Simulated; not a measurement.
Values for one crystal, relaxed and computed with r²SCAN (plane waves, PAW); other levels are named.

| Quantity | Result |
|---|---|
| Volume per atom | 12.61 Å³ |
| Electronic character | metallic (no gap) |
| Density of states at the Fermi level | 0.81 states/eV per atom (mean over ±0.08 eV) |
| Pressure derivative B′ | 4.0 |
| Debye temperature from the elastic constants | 323 K |
| Formation energy from the elements (no fitted shifts) | -0.83 eV/atom |
| Poisson's ratio | 0.40 |

Question: Pick the material that matches.
A) LaN, CsCl type
B) TaN, Pm-3m (Ta on 3c, N on 3d)
C) TaTe, CsCl type
D) Hf3N2, R-3m (Hf on 6c, Hf on 3a, N on 6c)

Answer: B, TaN, Pm-3m (Ta on 3c, N on 3d)

The start of the workflow was typed in or built on a structure type; neither database checked (COD, Materials Project) lists it. It is not the phase stable at ambient conditions, which is hexagonal. The cell was relaxed with r²SCAN under the symmetry of its start; its stability against distortions is not shown here. The run is not spin-polarised. As this level gives no gap, shear constants depend on the k-mesh and smearing (Fermi–Dirac, 0.1 eV here). The references are the lowest solids computed at this level, not always the standard phases (solids in place of the gases). Spin–orbit coupling is left out wherever it is not named.

Potentials: the earlier of the program's two PAW sets. The files were generated under PBE; for other functionals the program regenerates the frozen cores, and for LDA and PBEsol the local potential too.
